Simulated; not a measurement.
The relaxed structure here is a generated cell of Zn: the first start was made by placing the elements on the sites of a structure type, and the end was not matched to a known phase here, so it may be hypothetical. Known forms of Zn include space group No. 194.

The end point of a relaxation of Zn. Space group I4₁/amd (No. 141), AFLOW prototype A_tI4_141_a (A5, as in Sn). Computed with r2SCAN (plane waves to 500 eV, PAW, scalar-relativistic).

```xyz
2
Lattice="-2.5811 2.5811 1.2336 2.5811 -2.5811 1.2336 2.5811 2.5811 -1.2336" Properties=species:S:1:pos:R:3 pbc="T T T"
Zn     0.0000     2.5811     0.6168
Zn     0.0000     0.0000     0.0000
```

For Zn, the volume per atom is 16.44 Å³. The density is 6.61 g/cm³. The band gap comes out as no gap (metallic), the density of states at the Fermi level is about 0.34 states/eV/atom (0.05 eV Fermi–Dirac broadening, 21×21×21 k-mesh) and the shortest distances is Zn–Zn 2.47 Å. The k-mesh is 21×21×21.

No spin polarisation in the result.

The run could not lose the symmetry of its start: the end is stationary, and may be a saddle point rather than a minimum.

All atoms sit on sites fixed by symmetry, so only the cell could relax.
